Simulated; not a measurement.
Input:

AlRh3N:
```xyz
5
Lattice="4.0103 0.0000 0.0000 0.0000 4.0103 0.0000 0.0000 0.0000 4.0103" Properties=species:S:1:pos:R:3 pbc="T T T"
Al     0.0000     0.0000     0.0000
Rh     0.0000     2.0051     2.0051
Rh     2.0051     0.0000     2.0051
Rh     2.0051     2.0051     0.0000
N      2.0051     2.0051     2.0051
```
The run is spin-polarised, with small parallel moments on the three Rh atoms (about 0.15 μB each).

This is the r²SCAN-relaxed structure.

All from the unnamed program at the r²SCAN level (PAW), unless another level is named. Estimate the electronic character.

metallic (no gap).

Give the formation energy from the elements (no fitted shifts).

-161 meV/atom.

Next, the density of states at the Fermi level?

0.78 states/eV per atom (mean over ±0.08 eV).

Space group Pm-3m (anti-perovskite). The start of the workflow was typed in or built on a structure type; neither database checked (COD, Materials Project) lists it. Whether it is the stable phase at ambient conditions was not checked. Symmetry was held in the r²SCAN relaxation; whether a distortion lowers the energy is not shown. The final state is ferromagnetic, the only order run, not a proven ground state. Its weak moment is not converged with the k-mesh: 0.75 μB per cell at 8×8×8, 0.52 μB at the final 10×10×10. The volume moved by 18 % from the start of the relaxation. Other orbital occupations within this spin state were not tried. No Hubbard U is applied. The references are the lowest solids computed at this level, not always the standard phases (solids in place of the gases). Spin–orbit coupling is left out wherever it is not named.

Potentials: the earlier of the program's two PAW sets. The files were generated under PBE; for other functionals the program regenerates the frozen cores, and for LDA and PBEsol the local potential too.
